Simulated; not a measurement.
# TiAl3: a jump of Cr

Computed with an electronic-structure code, DFT PBE, scalar-relativistic, plane waves, PAW. (420 eV cutoff, 4×4×4 k-mesh, shifted by half a step, Gaussian smearing of 0.10 eV, collinear spin)

In a supercell of 16 host sites, Cr trades places with a neighbouring Al vacancy, moving 2.77 Å between the relaxed ends. Climbing-image nudged elastic band at fixed cell with images 0 (start) to 6 (end), the path measured over all atoms, converged to 0.05 eV/Å; the order of the saddle wasn't checked, and the small cell leaves errors of about a tenth of an eV.

Start:

```xyz
15
Lattice="-3.9797 3.9797 3.9797 3.9797 -3.9797 3.9797 3.9797 3.9797 -3.9797" Properties=species:S:1:pos:R:3 pbc="T T T"
Ti   -0.0250    0.0328    4.0264
Ti   -0.0765   -0.0271   -0.0507
Ti    4.0562   -0.0271   -0.0507
Ti    0.0250    4.0126    0.0467
Cr    1.9899    1.9507   -0.0107
Al    1.9899    1.9380    3.9478
Al   -1.9899    2.0751    4.0234
Al    1.9899   -1.9296    3.9602
Al   -1.9899    4.0033    2.0333
Al    1.9899    3.9447    1.9437
Al    1.9899    3.9701   -1.9438
Al    0.0791    1.9152    1.9340
Al    3.9881   -1.9376    2.0373
Al    3.9714    2.0421   -1.9424
Al    3.9006    1.9152    1.9340
```

Atom 5 jumps to (1.990, -0.011, 1.951) Å.

(1) Give the energy along the band and the structure at its top.

Answers

(1)
```
image path (Å) E − E(0) (eV) Cr x (Å) Cr y (Å) Cr z (Å) force on Cr (eV/Å)
    0      0.00          0.000     1.990     1.951    -0.011                0.00
    1      0.48          0.218     1.990     1.597     0.235                0.78
    2      0.96          0.651     1.990     1.221     0.535                0.72
    3      1.44          0.836     1.990     0.861     0.861                0.01
    4      1.93          0.651     1.990     0.535     1.221                0.72
    5      2.41          0.218     1.990     0.235     1.597                0.78
    6      2.89          0.000     1.990    -0.011     1.951                0.00
```

Barrier 0.84 eV. Image 3:
```xyz
15
Lattice="-3.9797 3.9797 3.9797 3.9797 -3.9797 3.9797 3.9797 3.9797 -3.9797" Properties=species:S:1:pos:R:3 pbc="T T T"
Ti    0.0000    0.0490    4.0287
Ti   -0.2090   -0.0408   -0.0408
Ti    4.1888   -0.0408   -0.0408
Ti    0.0000    4.0287    0.0490
Cr    1.9899    0.8615    0.8615
Al    1.9899    1.8766    3.8591
Al   -1.9899    2.1168    4.0690
Al    1.9899   -1.8845    3.9422
Al   -1.9899    4.0690    2.1168
Al    1.9899    3.8591    1.8766
Al    1.9899    3.9422   -1.8845
Al   -0.0887    1.9702    1.9702
Al    3.9797   -1.9368    2.0429
Al    3.9797    2.0429   -1.9368
Al    4.0685    1.9702    1.9702
```

Cost: 1 run of about 75 core-minutes, on Intel Xeon Processor @ 2.70GHz (shared hosts).